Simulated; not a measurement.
TePt (CsCl type), relaxed with PBE (plane waves, PAW): a = b = c = 3.4424 Å, α = β = γ = 90.00°.

ΔH_f (eV/atom): 0.17
B₀ by P(V) fit (GPa): 126

### Question
The same phase is relaxed and computed with r²SCAN in the same code. What are the cell and these values now?

### Answer
a = 3.428 Å, b = 3.428 Å, c = 3.428 Å, α = 90.00°, β = 90.00°, γ = 90.00°.

ΔH_f (eV/atom): 0.27
B₀ by P(V) fit (GPa): 132

Typed or built starts, not in the databases checked: TePt, CsCl type. All cells were relaxed under the symmetry of their starts (and spin orders); stability against distortions was not tested throughout. Rows with no word on spin ran without spin polarisation. Scalar-relativistic: spin–orbit coupling is off unless named, which matters more the heavier the elements.

Potentials: the later of the program's two PAW sets.

The program is a plane-wave DFT code.

Formation energies count from the lowest solids of the elements computed at the same level, not from gases.
